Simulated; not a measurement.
CsCl:
```
CELL_PARAMETERS angstrom
      0.00000     3.44909     3.44909
      3.44909     0.00000     3.44909
      3.44909     3.44909     0.00000
ATOMIC_POSITIONS crystal
  Cs 0.00000 0.00000 0.00000
  Cl 0.50000 0.50000 0.50000
```

Relaxed with PBEsol.

Problem. Decompose the optical modes at the zone centre into irreducible representations, and say which are infrared and Raman allowed.

Solution. Point group m-3m: Γ_opt = T1u. Infrared: T1u. Raman: none.

Problem. Assign frequencies (DFPT, PBEsol (plane waves, PAW); without the LO–TO term).

Solution. T1u 97 cm⁻¹.

Space group Fm-3m (rock salt). The first step of the workflow began from a Materials Project structure, measured or hypothetical; the Crystallography Open Database files this formula in space group No. 225, but the cells were not matched. It is not the phase usual at ambient conditions (space group No. 221). The PBEsol relaxation kept the symmetry of its start; phonons on a q-mesh show no instability. Spin–orbit coupling is left out wherever it is not named.

Potentials: the later of the program's two PAW sets.
